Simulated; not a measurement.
# Polymorphs of ScInNi4

These are results of DFT PBE, scalar-relativistic, plane waves, PAW, not measurements. All cells share a 420 eV cutoff and Γ-centred k meshes spaced at most about 0.3 Å⁻¹ (about 0.25 or finer for metals, 2π included). No spin polarisation.

The zero of energy is the elements' standard structures at the same level; no fitted shifts are applied.

Temperature and zero-point effects are left out. Only the structures computed here compete, so a lower one can exist. A magnetic state wasn't ruled out in cells without spin, among them F-43m.

Invented guesses and database cells were relaxed alike, and ends that match in structure were merged. ΔE counts from the first row. Coordination counts all near atoms (those within 1.25 times the shortest distance at each site; a plus sign parts nearer from farther groups; a slash parts the counts of unlike sites). The ends were matched against large subsets of the Crystallography Open Database and the Materials Project, so a missing match doesn't prove that a structure is unreported.

```tsv
#	reached from	type and space group	atoms	Å³/atom	coordination	ΔE (meV/atom)	gap on mesh (eV)	in databases
1	a Materials Project cell	F-43m (No. 216)	6	13.8	Sc 16, In 16, Ni 6+6	0	0.00	Materials Project
2	random cell	P4/mmm (No. 123)	6	20.1	Sc 8, In 8, Ni 3+2	691	0.00	no match
3	random cell	P6/mmm (No. 191)	6	25.0	Sc 2+6, In 2, Ni 1+1/6	1531	0.00	no match
4	random cell	P4/mmm (No. 123)	6	20.6	Sc 2, In 6, Ni 1+3	1602	0.00	no match
```

The lowest: Space group F-43m (No. 216), cubic, a = 6.911 Å. Sc has 12 Ni at 2.87 Å and 4 In at 2.99 Å; In has 12 Ni at 2.86 Å and 4 Sc at 2.99 Å; Ni has 6 Ni at 2.44–2.45 Å, 3 In at 2.86 Å and 3 Sc at 2.87 Å. Its energy over the elements is −0.41 eV/atom. A negative formation energy is needed for stability but isn't enough: competing phases decide. Materials Project cells can be hypothetical, and an observed structure of this formula, if there is one, may be missing.

```cif
data_structure
_symmetry_space_group_name_H-M 'P 1'
_symmetry_Int_Tables_number 1
_cell_length_a 4.8869
_cell_length_b 4.8869
_cell_length_c 4.8869
_cell_angle_alpha 60.000
_cell_angle_beta 60.000
_cell_angle_gamma 60.000
_cell_volume 82.53
loop_
_atom_site_label
_atom_site_type_symbol
_atom_site_fract_x
_atom_site_fract_y
_atom_site_fract_z
_atom_site_occupancy
Sc1 Sc 0.25000 0.25000 0.25000 1
In1 In 0.00000 0.00000 0.00000 1
Ni1 Ni 0.12394 0.62535 0.62535 1
Ni2 Ni 0.62535 0.12394 0.62535 1
Ni3 Ni 0.62535 0.62535 0.12394 1
Ni4 Ni 0.62535 0.62535 0.62535 1
```

The second: Space group P4/mmm (No. 123), tetragonal, a = 5.348 Å, c = 4.223 Å. Sc is surrounded by 8 Ni at 2.64 Å; around In lie 8 Ni at 2.89 Å; Ni has 3 Ni at 2.17–2.24 Å, 2 Sc at 2.64 Å and 2 In at 2.89 Å. Counting all near atoms, the first has Sc 16, In 16, Ni 6+6 and the second has Sc 8, In 8, Ni 3+2. Cells relaxed within their symmetry can be saddle points.

Space group P4/mmm (No. 123). a = 5.348 Å, b = 5.348 Å, c = 4.223 Å, α = 90.00°, β = 90.00°, γ = 90.00°
| atom | site | symmetry | x | y | z |
| --- | --- | --- | --- | --- | --- |
| Sc | 1a | 4/mmm | 0.0000 | 0.0000 | 0.0000 |
| In | 1d | 4/mmm | 0.5000 | 0.5000 | 0.5000 |
| Ni | 4m | m2m. | 0.2967 | 0.0000 | 0.5000 |

Some candidate types were left out of the draw beforehand, so a known form may be missing.
